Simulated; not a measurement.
**La2In8Rh: ¹¹⁵In nuclear quadrupole resonance**

Cell: a refined structure from the COD, its atoms then relaxed with PBE in this cell.

Space group P4/mmm (No. 123); a = 4.6980, c = 12.3440 Å.

| site | Wyckoff | site symmetry | x | y | z |
| --- | --- | --- | --- | --- | --- |
| La | 2g | 4mm | 0.0000 | 0.0000 | 0.3065 |
| In3 | 2e | mmm. | 0.5000 | 0.0000 | 0.5000 |
| In5 | 4i | 2mm. | 0.5000 | 0.0000 | 0.1195 |
| In9 | 2h | 4mm | 0.5000 | 0.5000 | 0.3079 |
| Rh | 1a | 4/mmm | 0.0000 | 0.0000 | 0.0000 |

One atom of each set is listed.

The numbers come from a DFT calculation (PBE, plane waves and PAW, scalar-relativistic, 420 eV cutoff, Γ-centred 7×7×3 k-points, Fermi–Dirac smearing 0.05 eV).

¹¹⁵In: I = 9/2, Q = 772.0 mb (year-2017 value). Static lattice, zero field.

Sites with a gradient: In3 (2 atoms; 8 In at 3.32–3.34 Å, 4 La at 3.35 Å); In5 (4 atoms; 2 Rh at 2.77 Å, 7 In at 2.95–3.32 Å, 2 La at 3.29 Å); In9 (2 atoms; 8 In at 3.31–3.34 Å, 4 La at 3.32 Å).

(1) The simulated spectrum has lines at 7.01, 9.82, 14.0, 17.9, 21.0, 27.1, 28.0, 28.9, 29.7, 36.2, 46.8, 58.5, 63.3 MHz. Sort them into the sets that belong together, and say which site each set most likely comes from.

Answers

(1) For I = 9/2 and η = 0 the lines are |C_Q|/24 times 1, 2, 3 and 4; η shifts the lowest up most. At large η the states mix, and weaker lines appear at sums of the main ones; lines under 5 % of the strongest are left out. In3: 9.82, 17.9, 27.1, 36.2 MHz (|C_Q| = 217 MHz, η = 0.10). In5: 28.9, 29.7, 46.8, 58.5, 63.3 MHz (|C_Q| = 384 MHz, η = 0.37). In9: 7.01, 14.0, 21.0, 28.0 MHz (|C_Q| = 168 MHz, η = 0.00).

The sites follow from the calculation. An axis of threefold or higher order runs through In9, so V_zz lies along it and η is zero.

With no gap above 0.1 eV, as in a metal, the gradients can converge slowly in k. Without spin–orbit coupling (the program notes it for In, La and Rh) the gradients can shift by some per cent, and by up to a factor of two, as the program warns.

Run time: the run behind this (11 atoms in its input) took 1.7 min on one thread of Arm Neoverse V2, with a peak memory of 0.8 GiB. Launch command: `dft run input.yaml --threads 1 --pin off --max-ram 3072MiB --backend cpu --events-out ev --progress --plain --runs-dir out`. The host was shared, and the program was a development build.
